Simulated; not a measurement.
As2Pt in space group Pa-3 (No. 205; Pt on 4a, As on 8c) at seven volumes, LDA in a plane-wave PAW code, atoms relaxed in a fixed cubic cell at each. One row is withheld.

```tsv
V (Å³/atom)	P (GPa)
15.920	19.57
16.445	11.85
16.970	5.40
17.495	0.00
18.020	-4.51
18.545	-8.26
19.069	?
```

**Question.** Fit the shown pressures and predict the withheld one.

**Answer.** Third-order Birch–Murnaghan: P = (3/2)B₀(x^(7/2) − x^(5/2))[1 + (3/4)(B′ − 4)(x − 1)] with x = (V₀/V)^(2/3). Least squares on the six rows gives V₀ = 17.495 Å³/atom, B₀ = 164.0 GPa, B′ = 4.97. At V = 19.069, x = 0.9442 and P = -11.41 GPa. The run itself gave -11.38 GPa.

The cell was relaxed with LDA under the symmetry of its start. No spin polarisation was allowed. Scalar-relativistic: spin–orbit coupling is off unless named, which matters more the heavier the elements.

Potentials: the later of the program's two PAW sets.
